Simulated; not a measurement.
Consider the following.

EuCuSb:
```xyz
6
Lattice="4.4640 0.0000 0.0000 -2.2320 3.8659 0.0000 0.0000 0.0000 8.5743" Properties=species:S:1:pos:R:3 pbc="T T T"
Eu     0.0000     0.0000     0.0000
Eu     0.0000     0.0000     4.2871
Cu     0.0000     2.5773     6.4307
Cu     2.2320     1.2886     2.1436
Sb     0.0000     2.5773     2.1436
Sb     2.2320     1.2886     6.4307
```
The run is spin-polarised.

This is the r²SCAN-relaxed structure.

Problem. All from plane-wave PAW r²SCAN, unless another level is named. Estimate the magnetic order.

Solution. ferromagnetic.

Space group P6_3/mmc. The workflow started from a Materials Project entry (that database holds measured and hypothetical structures alike); the Crystallography Open Database copy checked does not list it. With Cu and Sb taken as one species the cell has the higher symmetry P6/mmm, so it may be an ordered model of a mixed-site phase. Its standing as an ambient phase is unchecked. The r²SCAN relaxation kept the symmetry of its start; its stability against distortions is not shown here. The final state is ferromagnetic, chosen from 2 collinear starts compared on coarse meshes (ties went to the first, and starts can fall back to one state), not a proven ground state. The 4f shell is in the valence, and the state reached may lie above the lowest one. Other orbital occupations within this spin state were not tried. No Hubbard U is applied. Spin–orbit coupling is left out wherever it is not named.

Potentials: the later of the program's two PAW sets.
